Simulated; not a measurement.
A starting guess for V:

```yaml
crystal:
  lattice:
    - [-1.51000, 1.51000, 1.51000]
    - [1.51000, -1.51000, 1.51000]
    - [1.51000, 1.51000, -1.51000]
  atoms:
    - { symbol: V, position: [0.00000, 0.00000, 0.00000], spin: 2.0 }
```

Task: What pressure does r²SCAN+D4 (plane waves, PAW) find here?

Result: -8.1 GPa.

Task: Cell and atoms are relaxed under the start's symmetry. What changes?

Result: The volume shrinks by 4.4 % and the energy changes by -16 meV/atom; space group Im-3m. Structure at the end of this first relaxation, on a 15×15×15 k-mesh:
```yaml
crystal:
  lattice:
    - [-1.48743, 1.48743, 1.48743]
    - [1.48743, -1.48743, 1.48743]
    - [1.48743, 1.48743, -1.48743]
  atoms:
    - { symbol: V, position: [0.00000, 0.00000, 0.00000] }
```

The r²SCAN+D4 relaxation kept the symmetry of its start. The workflow began spin-polarised and lost its moments. The pairwise dispersion correction was not fitted to metals.

Potentials: the later of the program's two PAW sets.
